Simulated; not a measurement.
With the unnamed program at the r²SCAN level (PAW), Yb in the fcc (Cu type) structure (Fm-3m) relaxes to a = 5.196 Å. Yb has 12 nearest neighbours from 3.67 Å (cuboctahedral).

Electronic character: metallic (no gap). The magnetic state found is non-magnetic (starting moments vanished).

Its a lies well below the measured 5.49 Å. Another valence state doesn't explain this: the 4f shell is nearly full (13.8 electrons) and carries no moment, as in the real, divalent metal.

The r²SCAN relaxation kept the symmetry of its start. The workflow began spin-polarised and lost its moments. The volume moved by -15 % from the start of the relaxation. The 4f shell is in the valence. No Hubbard U is applied. Scalar-relativistic: spin–orbit coupling is off unless named, which matters more the heavier the elements.

Potentials: the earlier of the program's two PAW sets. The files were generated under PBE; for other functionals the program regenerates the frozen cores, and for LDA and PBEsol the local potential too.
